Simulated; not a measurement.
Two states of CuF2

```yaml
crystal:
  lattice:
    - [4.74445, 0.00000, 0.00000]
    - [0.00000, 4.68968, 0.00000]
    - [0.00000, 0.00000, 3.27126]
  atoms:
    - { symbol: Cu, position: [0.00000, 0.00000, 0.00000] }
    - { symbol: Cu, position: [0.50000, 0.50000, 0.50000] }
    - { symbol: F, position: [0.31010, 0.30050, 0.00000] }
    - { symbol: F, position: [0.68990, 0.69950, 0.00000] }
    - { symbol: F, position: [0.81010, 0.19950, 0.50000] }
    - { symbol: F, position: [0.18990, 0.80050, 0.50000] }
```

Level: r2SCAN, with U_eff = 6.12 eV on Cu d (atomic projectors); 500 eV; 4×4×6 Γ-centred mesh; cold occupations (width 0.0306 eV); the program, fixed geometry.

State A: Cu1 up, Cu2 up (collinear spin). State B: Cu1 down, Cu2 up (collinear spin).

Problem. Which state is lower, and how do they differ?

Solution. State B is lower by 1.2 meV an atom at zero smearing.

```
state  free energy (meV/atom)  largest moment in a small sphere (μB)  net moment (μB/cell)  gap on mesh (eV)  pressure (GPa)  largest force (eV/Å)
    A                     1.2                                   0.88                  2.00              2.69            -7.8                  0.79
    B                     0.0                                   0.87                  0.00              3.00            -7.9                  0.80
```

Origin: a known structure type with other elements, at an estimated volume, so it need not be a known compound.

Of two timed runs behind this (inputs of 6 atoms), the shorter took 55 s of wall time and the longer 96 s, on one thread (processor not recorded). The program was a development build.
